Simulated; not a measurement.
AlCo (rock salt), relaxed with PBE (plane waves, PAW): a = b = c = 4.7878 Å, α = β = γ = 90.00°.

| Quantity | Result |
|---|---|
| ΔH_f (eV/atom) | 0.25 |
| B₀ by P(V) fit (GPa) | 120 |

Task: The same phase is relaxed and computed with r²SCAN in the same code. What are the cell and these values now?

Result: a = b = c = 4.7327 Å, α = β = γ = 90.00°.

* **ΔH_f (eV/atom)**: 0.47
* **B₀ by P(V) fit (GPa)**: 131

Typed or built starts, not in the databases checked: AlCo, rock salt. Began spin-polarised and lost the moments: AlCo, rock salt with PBE; AlCo, rock salt with r²SCAN. Unstable at this level: AlCo, rock salt with r²SCAN. All cells were relaxed under the symmetry of their starts (and spin orders); stability against distortions was not tested throughout.

Potentials: the earlier of the program's two PAW sets.

The program is a plane-wave DFT code.

Formation energies count from the lowest solids of the elements computed at the same level, not from gases.
